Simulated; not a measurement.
SiS$_{2}$:
```yaml
crystal:
  lattice:
    - [-2.70675, 4.77539, 2.76340]
    - [2.70675, -4.77539, 2.76340]
    - [2.70675, 4.77539, -2.76340]
  atoms:
    - { symbol: S, position: [0.11940, 0.21679, 0.33620] }
    - { symbol: S, position: [0.88060, 0.78321, 0.66380] }
    - { symbol: S, position: [0.61940, 0.28321, 0.90261] }
    - { symbol: S, position: [0.38060, 0.71679, 0.09739] }
    - { symbol: Si, position: [0.75000, 0.75000, 0.00000] }
    - { symbol: Si, position: [0.25000, 0.25000, 0.00000] }
```

Relaxed with PBE+D3(BJ).

Question: Give charges and volumes of the independent atoms from Bader basins, plane-wave PAW PBE+D3(BJ).

Answer: 

```tsv
atom	Bader charge (e)	Bader volume (Å³)
S1	-1.28	32.5
Si5	+2.56	6.4
```

Space group Ibam. The cell was relaxed with PBE+D3(BJ) under the symmetry of its start.

Potentials: the later of the program's two PAW sets.
